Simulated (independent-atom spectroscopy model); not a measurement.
Model calculation of the specular X-ray reflectivity by Parratt recursion with Névot-Croce roughness and Henke factors; no beam divergence or background; θ is the grazing angle of incidence, not 2θ. Photon energy 8047.8 eV (λ = 1.5406 Å).

**Question.** A film of Ta lies on MgO (density 3.58 g/cm³, roughness 0.92 nm). What thickness, density and surface roughness give this curve?

(θ (°), log₁₀ R): (0.080, -0.01), (0.110, -0.02), (0.140, -0.02), (0.170, -0.03), (0.200, -0.03), (0.230, -0.04), (0.260, -0.05), (0.290, -0.05), (0.320, -0.06), (0.350, -0.07), (0.380, -0.09), (0.410, -0.11), (0.440, -0.15), (0.470, -0.25), (0.500, -0.55), (0.530, -0.71), (0.560, -1.14), (0.590, -1.04), (0.620, -1.26), (0.650, -1.66), (0.680, -1.43), (0.710, -1.52), (0.740, -1.98), (0.770, -1.91), (0.800, -1.75), (0.830, -1.97), (0.860, -2.38), (0.890, -2.20), (0.920, -2.07), (0.950, -2.28), (0.980, -2.64), (1.010, -2.51), (1.040, -2.37), (1.070, -2.51), (1.100, -2.83), (1.130, -2.83), (1.160, -2.66), (1.190, -2.71), (1.220, -2.97), (1.250, -3.10)

**Answer.** The curve was made with thickness 30.9 nm, density 14.84 g/cm³ and roughness 0.36 nm. In a fit the fringe spacing fixes the thickness, the fringe contrast, and the critical angle where the film's is the higher one, the density, and the decay at high angle the roughness. Three successive clear minima on this grid, from 0.86° to 1.1°, give λ/(2Δsin θ) ≈ 37 nm without a refraction correction.
